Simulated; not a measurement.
# NiSb: computed property card

NiSb:
Space group P6/mmm (No. 191); a = b = 5.468 Å, c = 4.070 Å, α = β = 90.00°, γ = 120.00°

| atom | site | symmetry | x | y | z |
|---|---|---|---|---|---|
| Ni | 3f | mmm | 0.0000 | 0.5000 | 0.0000 |
| Sb | 1a | 6/mmm | 0.0000 | 0.0000 | 0.0000 |
| Sb | 2d | -6m2 | 0.3333 | 0.6667 | 0.5000 |

Space group P6/mmm (No. 191); conventional cell a = 5.468 Å, b = 5.468 Å, c = 4.070 Å, α = 90.00°, β = 90.00°, γ = 120.00°.

Method: the unnamed program at the r²SCAN level (PAW). Structure relaxed to zero pressure with the same functional. Other levels are named where they apply.

### Cell and energy

```yaml
volume_per_atom: 17.56 Å³
density: 8.53 g/cm³
Formation energy from the elements (no fitted shifts): -0.035 eV/atom
```

### Electronic structure

```yaml
electronic_character: metallic (no gap)
Density of states at the Fermi level: 0.59 states/eV per atom (mean over ±0.08 eV)
```

### Magnetism

```yaml
magnetic_order: non-magnetic (starting moments vanished)
```

### Mechanics

```yaml
Bulk modulus (Birch–Murnaghan fit): 113 GPa
Pressure derivative B′: 4.9
```

### Charges

```yaml
bader_charges: Ni -0.11, Sb -0.03 to +0.19 e
```

A made-up cell: these elements were put on the sites of a structure type; neither database checked (COD, Materials Project) lists it. COD files the formula under space group No. 194. Its standing as an ambient phase is unchecked. Symmetry was held in the r²SCAN relaxation; its stability against distortions is not shown here. The workflow began spin-polarised and lost its moments. The references are the lowest solids computed at this level, not always the standard phases. Scalar-relativistic: spin–orbit coupling is off unless named, which matters more the heavier the elements.

Potentials: the earlier of the program's two PAW sets. The files were generated under PBE; for other functionals the program regenerates the frozen cores, and for LDA and PBEsol the local potential too.
